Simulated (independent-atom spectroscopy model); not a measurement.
HgF: microprobe k-ratios

Material: HgF, density 9.99 g/cm³ (from a cell in the Crystallography Open Database). k-ratios are calculated against notional pure-element standards by Monte Carlo with 8000 tracks; absorption is included, secondary fluorescence is not, and H to Be give no line. Absorption of lines under 1 keV comes from tables that are poor there, so their k-ratios are uncertain by tens of per cent; lines near an edge of the matrix are ill-defined too.

Input settings:

```yaml
task: "epma"
elements: ["Hg", "F"]
counts: [1, 1]
density: 9.99   # g/cm^3
beam_energy: 10.0   # keV
take_off_angle: 40   # deg
```

Beam 10 keV at normal incidence, take-off angle 40°.

```
 line  mass share (%)  k-ratio  k / mass fraction  escaping fraction  mean depth (nm)
Hg Mα            91.3    0.868               0.95               0.88               93
 F Kα             8.7   0.0607               0.70               0.40              110
```

Run: 0.25 s of CPU time on 1 thread of Intel(R) Xeon(R) Processor @ 2.60GHz (shared host), peak memory 0.87 GiB. The time includes the standards where they had not yet been cached.
